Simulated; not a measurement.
GeO2:
```xyz
6
Lattice="4.4283 0.0000 0.0000 0.0000 4.4283 0.0000 0.0000 0.0000 2.8844" Properties=species:S:1:pos:R:3 pbc="T T T"
Ge     2.2142     2.2142     1.4422
Ge     0.0000     0.0000     0.0000
O      3.0719     3.0719     0.0000
O      1.3564     1.3564     0.0000
O      3.5706     0.8578     1.4422
O      0.8578     3.5706     1.4422
```

DFT-PBEsol with PAW potentials gives a gap of 1.56 eV without spin–orbit coupling, maximum at Γ, minimum at Γ.

Task: What happens when spin–orbit coupling is switched on?

Result: The gap stays essentially unchanged, to 1.56 eV; maximum at Γ, minimum at Γ.

Task: Give the electron effective mass with spin–orbit coupling.

Result: 0.20, 0.24, 0.24 mₑ (principal values).

Task: Give the hole effective mass with spin–orbit coupling.

Result: 1.1, 1.1, 1.8 mₑ (principal values).

Space group P4_2/mnm (rutile). Symmetry was held in the PBEsol relaxation; phonons on a q-mesh show no instability.

Potentials: the earlier of the program's two PAW sets. The files were generated under PBE; for other functionals the program regenerates the frozen cores, and for LDA and PBEsol the local potential too.
